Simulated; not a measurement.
The relaxed structure here is a generated cell of FeGe2: the first start was made by placing the elements on the sites of a structure type, and the end was not matched to a known phase here, so it may be hypothetical.

One stationary structure of FeGe₂. Method: r2SCAN (plane waves to 500 eV, PAW, scalar-relativistic).

```cif
data_Fe3Ge6
_chemical_formula_sum 'Fe3 Ge6'
_space_group_name_H-M_alt 'P 1'
_space_group_IT_number 1
_cell_length_a 4.75840
_cell_length_b 4.75840
_cell_length_c 6.76043
_cell_angle_alpha 90.000
_cell_angle_beta 90.000
_cell_angle_gamma 120.000
loop_
_space_group_symop_operation_xyz
  'x, y, z'
loop_
_atom_site_label
_atom_site_type_symbol
_atom_site_fract_x
_atom_site_fract_y
_atom_site_fract_z
_atom_site_occupancy
Fe1 Fe 0.50000 0.00000 0.00000 1
Fe2 Fe 0.50000 0.50000 0.33333 1
Fe3 Fe 0.00000 0.50000 0.66667 1
Ge1 Ge 0.16785 0.33570 0.00000 1
Ge2 Ge 0.83215 0.16785 0.33333 1
Ge3 Ge 0.66430 0.83215 0.66667 1
Ge4 Ge 0.83215 0.66430 0.00000 1
Ge5 Ge 0.16785 0.83215 0.33333 1
Ge6 Ge 0.33570 0.16785 0.66667 1
```

**Question.** Determine the symmetry and give the standard cell with its independent sites.

**Answer.** Space group P6₂22 (No. 180); a = b = 4.758 Å, c = 6.760 Å, α = β = 90.00°, γ = 120.00°

```tsv
atom	site	symmetry	x	y	z
Fe	3c	222	0.5000	0.0000	0.0000
Ge	6i	..2	0.1678	0.3357	0.0000
```

This is the AFLOW prototype AB2_hP9_180_d_j (C40, as in CrSi2).

**Question.** Give the shortest distances between elements (the closest pairs, up to four, under 3.6 Å).

**Answer.** Fe–Ge 2.64 Å; Ge–Ge 2.64 Å; Fe–Fe 3.28 Å.

| Item | Result |
|---|---|
| Volume per atom | 14.73 Å³ |
| Density | 7.56 g/cm³ |
| Band gap | zero (metallic) |
| Density of states at the Fermi level | about 0.55 states/eV/atom (0.05 eV Fermi–Dirac broadening, 11×11×7 k-mesh) |
| Magnetic moment | net 0.81 μB/atom, ferromagnetic |

Spin state reached: ferromagnetic (net 0.81 μB/atom), from parallel starting moments; other spin orders were not run from this start. r2SCAN tends to overstate moments in metals.

The run could not lose the symmetry of its start, so the end can be a saddle point.
